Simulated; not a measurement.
SnH:
```
CELL_PARAMETERS angstrom
      4.64775     0.00000     0.00000
     -2.32387     4.02507     0.00000
      0.00000     0.00000    35.00000
ATOMIC_POSITIONS crystal
  Sn 0.33333 0.66667 0.48815
  Sn 0.66667 0.33333 0.51185
  H  0.33333 0.66667 0.43897
  H  0.66667 0.33333 0.56103
```
The layer is periodic in x and y and isolated along z.

Relaxed with r²SCAN+D4.

Question: All from plane-wave PAW r²SCAN+D4, unless another level is named. Give the electron affinity (Kohn–Sham).

Answer: 4.23 eV.

Question: Give the hole effective mass, in the valley at Γ.

Answer: band 1: 0.45 mₑ; band 2: 0.043 mₑ.

Question: Next, the HSE06 ionisation potential?

Answer: 5.26 eV.

Question: What about the HSE06 gap on the r²SCAN+D4 cell?

Answer: 1.17 eV.

Space group P-3m1 (capped honeycomb (chair)-type). The layer was typed in or built on a layer type; whether it exists free-standing was not checked. Symmetry was held in the r²SCAN+D4 relaxation; its stability against distortions is not shown here. Spin–orbit coupling is left out wherever it is not named.

Potentials: the later of the program's two PAW sets.
